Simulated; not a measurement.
CrB-type RaB

Level of theory: DFT, PBE, scalar-relativistic, no spin polarisation; plane waves to 600 eV with PAW datasets, 8×8×10 k-mesh, Gaussian smearing of 0.05 eV; PAW files: the program's generated set soft_2.

```yaml
crystal:
  lattice:
    - [2.13437, -8.40662, 0.00000]
    - [2.13437, 8.40662, 0.00000]
    - [0.00000, 0.00000, 3.36837]
  atoms:
    - { symbol: Ra, position: [0.87941, 0.12059, 0.25000] }
    - { symbol: Ra, position: [0.12059, 0.87941, 0.75000] }
    - { symbol: B, position: [0.50861, 0.49139, 0.25000] }
    - { symbol: B, position: [0.49139, 0.50861, 0.75000] }
```

The start was a prototype's sites filled with these elements, not a measured cell.

Cell and atoms are those of this level's equilibrium.

Path: Γ–Y–C0 | Σ0–Γ–Z–A0 | E0–T–Y | Γ–S–R–Z–T, with Γ = (0.000, 0.000, 0.000), Y = (-0.500, 0.500, 0.000), C0 = (-0.266, 0.734, 0.000), Σ0 = (0.266, 0.266, 0.000), Z = (0.000, 0.000, 0.500), A0 = (0.266, 0.266, 0.500), E0 = (-0.266, 0.734, 0.500), T = (-0.500, 0.500, 0.500), S = (0.000, 0.500, 0.000), R = (0.000, 0.500, 0.500) in reciprocal vectors of the calculation's cell.

Bands as a text map, energy in eV from the Fermi level (dashes), each leg drawn with the same width:
```
  4.86 |*    **   **** **** *      *  * *  *   ********* * *          * 
  4.57 | *   *   *    * *  *     ** ** *      ***  **     ** *          
  4.29 |  ****** *    *      **             *****    *  * * *  *     *  
  4.00 |** *   ** *** *  **** *       * *   ***  **  *        *         
  3.71 |  **     *   * **   **  **     *    **     ** ***           *   
  3.43 |**  *  *******   ****   *        *   **  **   * **     **  *    
  3.14 |     ***      *      ***           * ****        *       *****  
  2.86 |    **                ****    *   ***  **    *   * *   *********
  2.57 |   *                      *    * * * *            *****         
  2.29 |  *                 * *     **  *                 **            
  2.00 |**             * *****     *****    **   ** *    *              
  1.71 |                     *              * *    *        **          
  1.43 |                *    *          *   * *                         
  1.14 |              ***  ** **  *                **   *  *  * ***     
  0.86 |***     ************    **       *       **********    *   *    
  0.57 |**************   ***               *** ****  **** *         *** 
  0.29 |******* *     *****    *          **  * *****   **       *******
  0.00 |---**--*-----*-*-------------------****-----****--*-----*-------
 -0.29 |     ***  ***        ** *        **    **          *   *      **
 -0.57 |    *   **      *     *****    **  *       *          ********  
 -0.86 |   *                *    * **** *   *              ****         
 -1.14 | **              * * *    ******          *         **          
 -1.43 |*                 *   *              *   *        **            
 -1.71 |                    *               * *          *              
 -2.00 |*******   *****  *** *                 ****  **** *             
 -2.29 |       ***                                       *              
 -2.57 |        ***    **                    *     **   *               
 -2.86 |*********************                  **********               
        Γ    Y     CΣ     Γ    Z    AE    T     YΓ     S    R    Z     T
```

Task: By these bands, is it a metal or an insulator, and if it has a gap, where are the band edges on this path?

Result: A metal: bands cross the Fermi level.

For elements this heavy, spin–orbit coupling would shift levels and gaps; it isn't included here.

Run time: the PBE single point behind this (4 atoms in its input) took 2.4 min of wall time on 2 threads of Arm Neoverse V1. Command: `dft run input.yaml --threads 2 --pin off --max-ram 3072MiB --backend cpu --events-out ev --progress --plain --runs-dir out`. The host was shared with other jobs. The program was a development build.
